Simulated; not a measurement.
A starting guess for TaN:

```
CELL_PARAMETERS angstrom
      4.39000     0.00000     0.00000
      0.00000     4.39000     0.00000
      0.00000     0.00000     4.39000
ATOMIC_POSITIONS crystal
  Ta 0.00000 0.50000 0.50000
  N  0.50000 0.00000 0.00000
  Ta 0.50000 0.50000 0.00000
  N  0.00000 0.50000 0.00000
  Ta 0.50000 0.00000 0.50000
  N  0.00000 0.00000 0.50000
```

Task: What pressure does DFT-r²SCAN with PAW potentials find here?

Result: -26.0 GPa.

Task: Cell and atoms are relaxed under the start's symmetry. What changes?

Result: The volume shrinks by 10.5 % and the energy changes by -132 meV/atom; space group Pm-3m. Structure at the end of this first relaxation, on a coarse k-mesh:
```
CELL_PARAMETERS angstrom
      4.23012     0.00000     0.00000
      0.00000     4.23012     0.00000
      0.00000     0.00000     4.23012
ATOMIC_POSITIONS crystal
  Ta 0.00000 0.50000 0.50000
  N  0.50000 0.00000 0.00000
  Ta 0.50000 0.50000 0.00000
  N  0.00000 0.50000 0.00000
  Ta 0.50000 0.00000 0.50000
  N  0.00000 0.00000 0.50000
```

The start of the workflow was typed in or built on a structure type; neither database checked (COD, Materials Project) lists it. It is a hypothetical cell of the NbO structure type, not the hexagonal phase usual at ambient conditions. The r²SCAN relaxation kept the symmetry of its start; whether a distortion lowers the energy is not shown. The run is not spin-polarised. Spin–orbit coupling is left out wherever it is not named.

Potentials: the later of the program's two PAW sets.
